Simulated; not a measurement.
## Property card for W₃N

W₃N:
```xyz
8
Lattice="4.8379 0.0000 0.0000 0.0000 4.8379 0.0000 0.0000 0.0000 4.8379" Properties=species:S:1:pos:R:3 pbc="T T T"
W      1.2095     0.0000     2.4189
W      3.6284     0.0000     2.4189
W      0.0000     2.4189     1.2095
W      0.0000     2.4189     3.6284
W      2.4189     1.2095     0.0000
W      2.4189     3.6284     0.0000
N      0.0000     0.0000     0.0000
N      2.4189     2.4189     2.4189
```

Space group Pm-3n (No. 223), A15 (Cr3Si type); conventional cell a = 4.8379 Å, b = 4.8379 Å, c = 4.8379 Å, α = 90.00°, β = 90.00°, γ = 90.00°.

Method: PBE in a plane-wave PAW code. The cell and atoms are relaxed at this level. Other levels are named where they apply.

### Cell and energy

- Volume per atom = 14.15 Å³
- Density = 16.59 g/cm³
- Formation energy from the elements (no fitted shifts) = 1.29 eV/atom

### Electronic structure

* **Electronic character**: metallic (no gap)
* **Density of states at the Fermi level**: 0.79 states/eV per atom (mean over ±0.08 eV)
* **Gap with spin–orbit coupling**: none (metallic)

### Magnetism

Magnetic order: non-magnetic (starting moments vanished)

### Mechanics

- Bulk modulus (Birch–Murnaghan fit): 244 GPa
- Pressure derivative B′: 4.2

The start of the workflow was typed in or built on a structure type; neither database checked (COD, Materials Project) lists it. Its standing as an ambient phase is unchecked. The PBE relaxation kept the symmetry of its start; whether a distortion lowers the energy is not shown. The workflow began spin-polarised and lost its moments. Its formation energy is positive at this level, so the cell may be metastable or incomplete. The references are the lowest solids computed at this level, not always the standard phases (solids in place of the gases). Scalar-relativistic: spin–orbit coupling is off unless named, which matters more the heavier the elements.

Potentials: the earlier of the program's two PAW sets.
